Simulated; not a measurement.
MgCl$_{2}$ in space group R-3m (No. 166; Mg on 3a, Cl on 6c), r²SCAN (plane waves, PAW), all energies at zero smearing, with the estimated change up to a 700 eV cutoff added, with one set of potentials and settings (totals compare only within such a set). Cell of 3 atoms (1 Mg, 2 Cl): -4099.938 eV.

```
element                reference phase  E (eV/atom)
-------  -----------------------------  -----------
Mg       P6_3/mmc, 2 atoms in the cell   -1926.4086
Cl           Cmce, 4 atoms in the cell   -1083.6259
```

Formation energy per atom, worked out: (-4099.938 − 1×(-1926.4086) − 2×(-1083.6259))/3 = -2.092 eV/atom (-202 kJ per mol of atoms), at 0 K, without zero-point energy or fitted corrections.

The workflow started from a Materials Project entry (that database holds measured and hypothetical structures alike); the Crystallography Open Database files this formula in space group No. 166, but the cells were not matched. Its standing as an ambient phase is unchecked. Symmetry was held in the r²SCAN relaxation; whether a distortion lowers the energy is not shown. A crystal of weakly bound layers computed without a dispersion correction: the cell and the soft elastic constants depend strongly on that. The references are the lowest solids computed at this level, not always the standard phases (solids in place of the gases).

Potentials: the later of the program's two PAW sets.
